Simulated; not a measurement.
Values for one crystal, relaxed and computed with DFT-LDA with PAW potentials; other levels are named.

```yaml
volume_per_atom: 17.20 Å³
band_gap: 6.36 eV (direct)
Pressure derivative B′: 5.0
Bulk modulus (Birch–Murnaghan fit): 43.7 GPa
zero_point_energy: 33.1 meV/atom
Static dielectric constant ε0 (ions relaxed, cell fixed): 5.43
electron_effective_mass: 0.52 mₑ (isotropic)
```

Which of these materials gives this?
A) AgI, rock salt
B) NaCl, rock salt
C) KF, rock salt
D) CsCl, rock salt

C, KF, rock salt

Space group Fm-3m (rock salt). The cell was relaxed with LDA under the symmetry of its start.

Potentials: the earlier of the program's two PAW sets. The files were generated under PBE; for other functionals the program regenerates the frozen cores, and for LDA and PBEsol the local potential too.
